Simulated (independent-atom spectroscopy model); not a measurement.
Ca₇IrN₆: X-ray fluorescence

Material: Ca₇IrN₆, density 4.032 g/cm³ (from a DFT-relaxed cell). Calculated with the Sherman equation for a thick sample under monochromatic light: primary fluorescence only, ideal detector. Only a fixed set of main lines is modelled (Kα, Kβ; from Sc Lℓ, Lη, Lα, Lβ1-4,6,15, Lγ1-3; from Gd Mα and Mβ, which are rough), and Siegbahn partners within 80 eV are merged at their weighted mean. Lines under 1 keV or 0.3 % are left out.

Conditions: 17.479 keV photons, incidence 45°, take-off 45° from the surface.

| energy (keV) | assignment | relative intensity | depth (μm) |
| --- | --- | --- | --- |
| 1.979 | Ir Mα1,2 | 2.6 | 2.0 |
| 2.052 | Ir Mβ | 1.1 | 1.9 |
| 3.690 | Ca Kα1,2 | 8.9 | 3.0 |
| 4.013 | Ca Kβ1,3 | 1.3 | 3.7 |
| 8.041 | Ir Lℓ | 3.7 | 8.9 |
| 9.167 | Ir Lα1,2 | 100.0 | 11 |
| 9.650 | Ir Lη | 1.7 | 13 |
| 10.510 | Ir Lβ4 | 9.4 | 15 |
| 10.525 | Ir Lβ6 | 1.5 | 15 |
| 10.708 | Ir Lβ1 | 76.4 | 15 |
| 10.868 | Ir Lβ3 | 11.9 | 15 |
| 10.919 | Ir Lβ2,15 | 24.8 | 16 |
| 12.513 | Ir Lγ1 | 13.9 | 14 |
| 12.841 | Ir Lγ2 | 2.1 | 13 |
| 12.924 | Ir Lγ3 | 2.7 | 13 |

The depth is the 1/e sampling depth of each line in this geometry.

No peak is listed for N: its lines are not excited, lie outside the range or fall under the cut.
